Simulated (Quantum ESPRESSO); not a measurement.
**Ca(BH₄)₂: field gradients at the nuclei**

```
CELL_PARAMETERS angstrom
      0.00000     6.55403     4.35343
      3.84074     0.00000     4.35343
      3.84074     6.55403     0.00000
ATOMIC_POSITIONS crystal
  Ca 0.74245 0.74245 0.75755
  Ca 0.49245 0.49245 0.50755
  B  0.52974 0.95732 0.52818
  B  0.95732 0.52974 0.98476
  B  0.26524 0.72182 0.29268
  B  0.72182 0.26524 0.72026
  H  0.70277 0.76405 0.47053
  H  0.76405 0.70277 0.06265
  H  0.18735 0.77947 0.48595
  H  0.77947 0.18735 0.54723
  H  0.41094 0.02288 0.73688
  H  0.02288 0.41094 0.82930
  H  0.42070 0.51312 0.22712
  H  0.51312 0.42070 0.83906
  H  0.63351 0.11453 0.35377
  H  0.11453 0.63351 0.89819
  H  0.35181 0.89623 0.13547
  H  0.89623 0.35181 0.61649
  H  0.38079 0.92681 0.53485
  H  0.92681 0.38079 0.15755
  H  0.09245 0.71515 0.32319
  H  0.71515 0.09245 0.86921
```
The cell comes from the Materials Project (a computed structure). It is Ca(BH4)2 in Fdd2; whether this form has been observed was not checked. Stability against distortions was not tested. Forces on the atoms reach 0.14 eV/Å at this level.

Convention: |Vzz| is the largest principal value, η_Q = (Vxx − Vyy)/Vzz, |C_Q| = |eQVzz/h|. Cores are frozen. Against all-electron runs on small test molecules, this scheme's |Vzz| missed by +19 % on B, −3 to +1 % on H. Ca had no test against all-electron runs. Static lattice: thermal averaging is not included.

Quadrupole moments taken as inputs (sizes, barn, from the tables of PySCF and pymatgen): ⁴³Ca 0.0408, ¹¹B 0.0406, ²H 0.00286.

What do the calculations give at each independent site (field gradients by PBE PAW (JTH datasets; density from pw.x of a modified build of Quantum ESPRESSO, gradients reconstructed from it by a script), 30 Ha, k-mesh 4×4×4 through Γ)?


| site | site symmetry | Vzz (a.u.) | η_Q | ∣C_Q∣ (MHz) |
|---|---|---|---|---|
| Ca (atoms 1, 2) | 2 | -0.129 | 0.04 | 1.24 (⁴³Ca) |
| B (atoms 3, 4, 5, 6) | 1 | 0.026 | 0.44 | 0.25 (¹¹B) |
| H1 (atoms 7, 8, 9, 10) | 1 | 0.172 | 0.17 | 0.12 (²H) |
| H2 (atoms 11, 12, 13, 14) | 1 | 0.172 | 0.09 | 0.12 (²H) |
| H3 (atoms 15, 16, 17, 18) | 1 | 0.180 | 0.15 | 0.12 (²H) |
| H4 (atoms 19, 20, 21, 22) | 1 | 0.183 | 0.15 | 0.12 (²H) |
